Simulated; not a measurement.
AcFe3 (AuCu3-type structure)

Method: PBE, scalar-relativistic; collinear spin; PAW, 600 eV, 8×8×8 k-mesh, Gaussian smearing of 0.05 eV. The datasets are the program's generated set soft_2.

```
CELL_PARAMETERS angstrom
4.10707 0.00000 0.00000
0.00000 4.10707 0.00000
0.00000 0.00000 4.10707
ATOMIC_POSITIONS crystal
Ac 0.00000 0.00000 0.00000
Fe 0.00000 0.50000 0.50000
Fe 0.50000 0.50000 0.00000
Fe 0.50000 0.00000 0.50000
```

This is a trial structure made by placing the elements on a prototype's sites, so it needn't be the stable form.

Magnetic state: ferromagnetic, site spin moments Ac -0.10; Fe 2.32 μB.

The geometry was relaxed with PBE and stays fixed; the gap of the first row includes a band path, the others are on their meshes. A negative pressure means that the level wants a smaller cell.

| level | k-mesh | gap (eV) | P (GPa) | largest spin moment (μB) | f electrons (Löwdin) | rough cost (core-min) |
| --- | --- | --- | --- | --- | --- | --- |
| PBE | 8×8×8 | metal | 0.0 | 2.32 | 0.77 | – |

(1) One more run on this cell gave a gap of zero (metallic), a pressure of -5.8 GPa, a largest spin moment of 2.30 μB. Which level was it?
A. LDA (8×8×8)
B. PBEsol (8×8×8)
C. r²SCAN (8×8×8)

(2) One more run on this cell gave a gap of zero (metallic), a pressure of -10.1 GPa, a largest spin moment of 2.23 μB. Which level was it?
A. r²SCAN (8×8×8)
B. LDA (8×8×8)
C. PBEsol (8×8×8)

Answers:

(1) B.

(2) B.

The levels offered and not asked for:
```tsv
level	k-mesh	gap (eV)	P (GPa)	largest spin moment (μB)	f electrons (Löwdin)	rough cost (core-min)
r²SCAN	8×8×8	metal	3.2	2.52	0.80	2.9
```

**Reading the ladder.**

To first order a pressure P at this geometry moves the equilibrium volume by ΔV/V ≈ P/B0, with B0 = 69 GPa from PBE's equation of state: r²SCAN 3.16/68.5 = +4.6 %, about 18.1 Å³/atom; PBEsol −5.82/68.5 = −8.5 %, about 15.8 Å³/atom (from 17.32). These are estimates, not relaxations, and those over 6 % overshoot where the cell shrinks, since it stiffens.

The pressures rise from LDA over PBEsol to PBE. The gradient terms favour an uneven density and so weaken the binding; PBEsol's are smaller than PBE's, and LDA has none.

No row holds spin–orbit coupling, which matters for elements this heavy.

The run wasn't fully tested for a lower electronic state.

Levels after the first row that show no cost went on from its state.

Pressures are a third of the stress tensor's trace; costs are rough, on shared cores.
